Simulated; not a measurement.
**OsCl3, relaxation**

input.yaml:

```yaml
crystal:
  lattice:
    - [5.841789, 0.0, 0.0]
    - [0.0, 5.841789, 0.0]
    - [0.0, 0.0, 5.841789]
  atoms:
    - { symbol: Cl, position: [0.25, 0.0, 0.5] }
    - { symbol: Cl, position: [0.5, 0.75, 0.0] }
    - { symbol: Cl, position: [0.75, 0.0, 0.5] }
    - { symbol: Cl, position: [0.5, 0.25, 0.0] }
    - { symbol: Cl, position: [0.0, 0.5, 0.75] }
    - { symbol: Cl, position: [0.0, 0.5, 0.25] }
    - { symbol: Os, position: [0.0, 0.0, 0.0] }
    - { symbol: Os, position: [0.5, 0.5, 0.5] }
  symmetry: { tolerance: 0.0003 }
kpoints:
  mp_grid: { grid: [3, 3, 3], shift: [0, 0, 0] }
magnetization:
  spin_polarized: false
scf:
  occupations: { method: gaussian, width: 0.05 }
hamiltonian:
  pseudopotentials: { kind: paw }
  xc: pbe
basis:
  ecutwfc: 420
output:
  forces: true
  stress: true
  eigenvalues: true
  write_density: true
  write_potential: true
  elf: true
  volumetric_format: npy
relax:
  max_steps: 40
  cell: {}
```

The command:

```bash
dft run input.yaml --threads 1 --pin off --max-ram 2560MiB --backend cpu --events-out ev --progress --plain --runs-dir out
```

Origin of the cell: a known structure type with other elements, at an estimated volume, so it need not be a known compound.

Output (shortened):

```
SCF iter   1: F=—  HF=-29232.102678 eV  Δρ=1.67e-3  dr2=3.08e-3
SCF iter   2: F=—  HF=-29232.107284 eV  Δρ=9.22e-4  dr2=1.00e-3
SCF iter   3: F=—  HF=-29232.108384 eV  Δρ=2.03e-4  dr2=8.82e-5
SCF iter   4: F=—  HF=-29232.108447 eV  Δρ=6.02e-5  dr2=8.43e-6
SCF iter   5: F=—  HF=-29232.108453 eV  Δρ=2.00e-5  dr2=1.05e-6
SCF iter   6: F=-29232.108454 eV  HF=-29232.108454 eV  Δρ=5.51e-6  dr2=5.44e-8
relax step   1: F+E_penalty+E_count = -29232.108454 eV  Δ(F+E_penalty+E_count) = +0.000e0 eV  max|allowed force component| = 4.507e-17 eV/Å  Δτ_max = 0.0000 Å  P = -10.253 GPa  Ω = 199.360 Å³ […]
relax step   2: F+E_penalty+E_count = -29233.721245 eV  Δ(F+E_penalty+E_count) = -1.613e0 eV  max|allowed force component| = 7.597e-17 eV/Å  Δτ_max = 0.0000 Å  P = -7.733 GPa  Ω = 171.602 Å³ […]
relax step   3: F+E_penalty+E_count = -29234.445817 eV  Δ(F+E_penalty+E_count) = -7.246e-1 eV  max|allowed force component| = 7.647e-17 eV/Å  Δτ_max = 0.0000 Å  P = -0.281 GPa  Ω = 146.548 Å³ […]
relax step   4: F+E_penalty+E_count = -29234.446316 eV  Δ(F+E_penalty+E_count) = -4.992e-4 eV  max|allowed force component| = 4.655e-17 eV/Å  Δτ_max = 0.0000 Å  P = +0.101 GPa  Ω = 145.747 Å³ […]
relax step   5: F+E_penalty+E_count = -29234.446371 eV  Δ(F+E_penalty+E_count) = -5.452e-5 eV  max|allowed force component| = 1.480e-16 eV/Å  Δτ_max = 0.0000 Å  P = +0.001 GPa  Ω = 145.954 Å³ […]
relax step   6: F+E_penalty+E_count = -29234.443109 eV  Δ(F+E_penalty+E_count) = +3.262e-3 eV  max|allowed force component| = 2.086e-16 eV/Å  Δτ_max = 0.0000 Å  P = -0.001 GPa  Ω = 145.954 Å³  stress off target by 5.54e-4 GPa […]
SCF 6 converged in 6 iterations: F = -29234.443109 eV  dr2 = 1.10e-12
basis re-selected at this cell: Δ(F+E_penalty+E_count) = +3.262e-3 eV, ΔP = -0.002 GPa vs the last step (what re-selecting the basis moved, of the pressure what is left beyond the Pulay corre […]
SCF converged after 6 iterations
Free energy (F): -29234.443109 eV
Harris-Foulkes:  -29234.443109 eV  (|F-HF|=3.64e-12)
Internal energy: -29234.420190 eV  (E = F + TS)
E sigma→0 (E₀):  -29234.431650 eV
Entropy (-TS):   -0.022918 eV (-2.865 meV/atom)
Fermi energy:    10.032988 eV
--- Per-component energies (eV) ---
  E_band       = -488.046026
  E_kinetic    = 2096.712533
  E_local      = -3878.323330  (includes V_loc(G=0)·N_el)
  E_nonlocal   = 165.278965
  E_hartree    = 1406.616499
  E_xc         = -1166.823728
  E_vxc        = -1287.581328  (∫ρ·V_xc dr)
  E_paw        = -21976.387732  (= ΣΔE_a)
  E_vpaw       = -397.366308  (= ΣTr[D̂ρ^β])
  E_aug_tail   = 0.000443  (compensation charges beyond the density's cutoff)
  E_ewald      = -5881.493840
  E_smearing   = -0.022918  (= −TS)
  Σ components = -29234.443109   (vs F -29234.443109, Δ=0.00e0)
--- Forces (eV/Å), atoms counted from 1 ---
  atom   1  Cl    -0.000000     0.000000    -0.000000
  atom   2  Cl    -0.000000     0.000000    -0.000000
  atom   3  Cl     0.000000    -0.000000     0.000000
  atom   4  Cl     0.000000    -0.000000     0.000000
  atom   5  Cl    -0.000000    -0.000000     0.000000
  atom   6  Cl     0.000000     0.000000    -0.000000
  atom   7  Os    -0.000000     0.000000     0.000000
  atom   8  Os    -0.000000     0.000000    -0.000000
  max |Σ_I F_I| component: 7.52e-17 eV/Å
--- Stress (GPa, compression-positive) ---
       -0.000554       0.000000      -0.000000
        0.000000      -0.000554      -0.000000
       -0.000000      -0.000000      -0.000554
  P = ⅓ Tr σ = -0.0006 GPa (-0.006 kbar)
--- Relaxed structure (5 steps of the walk, 5 accepted, 1 SCFs on fresh bases) ---
  F+E_penalty+E_count = -29234.443109 eV   max|allowed force component| = 2.086e-16 eV/Å   (the final SCF, on the basis selected at the relaxed cell)
  cell:  # Å, volume = 145.9537 Å³
    - [5.265080, 0.0, 0.0]
    - [0.0, 5.265080, 0.0]
    - [0.0, 0.0, 5.265080]
  atoms:
    - { symbol: Cl, position: [0.250000, 0.0, 0.500000] }
    - { symbol: Cl, position: [0.500000, 0.75, 0.0] }
    - { symbol: Cl, position: [0.75, 0.0, 0.500000] }
    - { symbol: Cl, position: [0.500000, 0.250000, 0.0] }
    - { symbol: Cl, position: [0.0, 0.500000, 0.75] }
    - { symbol: Cl, position: [0.0, 0.500000, 0.250000] }
    - { symbol: Os, position: [0.0, 0.0, 0.0] }
    - { symbol: Os, position: [0.500000, 0.500000, 0.500000] }
```

Caveats: no moments, though an odd count or open d shells may carry them; no spin-orbit coupling, though heavy elements are present; the k mesh is coarse if the cell is a metal; the relaxation held the start's symmetry, so the end may be a saddle point.

It ran for 14 s on 1 thread of Arm Neoverse V2 (shared host), peak memory 0.41 GiB, from the program's own first density.
